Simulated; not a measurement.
# Phonons of ThNCl in the PbFCl-type structure

Level of theory: DFT, PBEsol, scalar-relativistic, no spin polarisation; plane waves to 420 eV with PAW datasets, Gaussian smearing of 0.05 eV. The datasets are the program's generated set soft_2.

```
Th N Cl
1.0
     4.04495    0.00000    0.00000
     0.00000    4.04495    0.00000
     0.00000    0.00000    6.88933
Th N Cl
2 2 2
Direct
  0.50000 0.00000 0.16748
  0.00000 0.50000 0.83252
  0.00000 0.00000 0.00000
  0.50000 0.50000 0.00000
  0.50000 0.00000 0.62213
  0.00000 0.50000 0.37787
```

The structure was built from a prototype; whether the compound forms in it isn't claimed.

Force constants come from finite displacements in a 2×2×1 supercell (the unit cell's 6×6×4 k-mesh, folded to it); the long-range dipole term is not included. Points in reciprocal vectors of this cell: Γ = (0.000, 0.000, 0.000), X = (0.000, 0.500, 0.000), M = (0.500, 0.500, 0.000), Z = (0.000, 0.000, 0.500), R = (0.000, 0.500, 0.500), A = (0.500, 0.500, 0.500).

The supercell isn't repeated along every axis, so wave vectors with a part along such an axis can't be had from it and are left out, and thermodynamic sums miss that dispersion.

Frequencies at the named points (cm⁻¹, imaginary ones negative):
```tsv
point	ω (cm⁻¹)
Γ	0 0 0 96 96 115 115 158 171 171 178 211 383 383 394 547 547 566
X	93 93 96 96 128 128 138 138 173 173 194 194 423 423 473 473 605 605
M	85 85 110 110 126 126 181 181 185 185 194 194 371 371 377 377 667 667
```

Q: Is the structure dynamically stable along this path, and where does the spectrum end?

A: Marginal: the lowest branch dips to 6i cm⁻¹ between M and Γ, which may be noise of the interpolation or a soft shear mode; this supercell can't settle it, and such modes are left out of the sums below. The highest frequency is 667 cm⁻¹, at M. Points that don't fit the supercell are interpolated. The crystal has a gap, so without the dipole term Γ lacks its LO–TO splitting and the top of the spectrum may be off.

Q: What does the harmonic approximation give for the vibrational free energy, entropy and heat capacity?

A: Zero-point energy 46.8 meV/atom.
```tsv
T (K)	F_vib (meV/atom)	S (J/K per mole of atoms)	C_V (J/K per mole of atoms)
100	43.1	9.3	12.4
200	27.6	20.1	18.4
300	2.4	28.1	21.2
400	-30.1	34.4	22.5
500	-68.6	39.6	23.2
600	-111.8	43.8	23.7
700	-159.2	47.5	23.9
800	-210.1	50.7	24.1
900	-264.2	53.6	24.2
1000	-321.1	56.1	24.3
```

The highest mode, 667 cm⁻¹, is worth 960 K. At 300 K the heat capacity has reached 85 % of the classical limit 3R = 24.9 J/K per mole of atoms, since the stiffer modes are still partly frozen out.

For elements this heavy, spin–orbit coupling would shift levels and gaps; it isn't included here.

The PBEsol phonon run behind this took 2.1 min on 4 threads (processor not recorded). The program was a development build.
